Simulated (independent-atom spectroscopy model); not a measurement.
**X-ray reflectivity of MgO / GaP / Bi₂Se₃ / SrTiO₃**

Model calculation of the specular X-ray reflectivity by Parratt recursion with Névot-Croce roughness and Henke factors; no beam divergence or background; θ is the grazing angle of incidence, not 2θ. Photon energy 6930.3 eV; layers from the top.

```
 layer  density (g/cm³)  thickness (nm)  roughness of its top (nm)
   MgO             3.09            34.9                       0.95
   GaP             3.77            28.3                        0.7
Bi₂Se₃             6.49            20.2                       0.72
SrTiO₃             5.12       substrate                       0.86
```

(θ (°), log₁₀ R): (0.060, 0.00), (0.070, 0.00), (0.080, 0.00), (0.090, 0.00), (0.100, 0.00), (0.110, -0.01), (0.120, -0.01), (0.130, -0.01), (0.140, -0.01), (0.150, -0.01), (0.160, -0.01), (0.170, -0.01), (0.180, -0.01), (0.190, -0.01), (0.200, -0.01), (0.210, -0.01), (0.220, -0.01), (0.230, -0.02), (0.240, -0.02), (0.250, -0.02), (0.260, -0.02), (0.270, -0.03), (0.280, -0.04), (0.290, -0.05), (0.300, -0.12), (0.310, -1.16), (0.320, -0.37), (0.330, -0.56), (0.340, -1.28), (0.350, -0.43), (0.360, -0.53), (0.370, -1.30), (0.380, -0.98), (0.390, -0.69), (0.400, -0.81), (0.410, -1.40), (0.420, -2.88), (0.430, -1.43), (0.440, -1.21), (0.450, -1.29), (0.460, -1.57), (0.470, -2.20), (0.480, -3.40), (0.490, -2.08), (0.500, -1.67), (0.510, -1.56), (0.520, -1.67), (0.530, -2.05), (0.540, -3.09), (0.550, -2.64)

The reflectivity stays below one half from 0.31° on. Away from its ends the grid shows 6 minima deeper than 0.02 in log₁₀ R, and log₁₀ R is -2.6 at 0.55°.
